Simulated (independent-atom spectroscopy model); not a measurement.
**Microprobe k-ratios of Lu₂InNi₂**

Material: Lu₂InNi₂, density 10.216 g/cm³ (from a DFT-relaxed cell). Simulated microprobe data: single-scattering Monte Carlo (8000 tracks, Dirac elastic cross sections, Joy-Luo stopping), k-ratios against notional pure-element standards, absorption on the way out, no fluorescence or Coster-Kronig feeding. H to Be give no line.

Beam 25 keV at normal incidence, take-off angle 52.5°.

```csv
line,mass share (%),k-ratio,k / mass fraction,escaping fraction,mean depth (nm)
Lu Lα,60.1,0.569,0.95,0.93,320
In Lα,19.7,0.156,0.79,0.64,380
Ni Kα,20.2,0.223,1.11,0.93,330
```

Run: 1.0 s of CPU time on 1 thread of Intel(R) Xeon(R) Processor @ 2.60GHz (shared host), peak memory 0.87 GiB. The time includes the standards where they had not yet been cached.
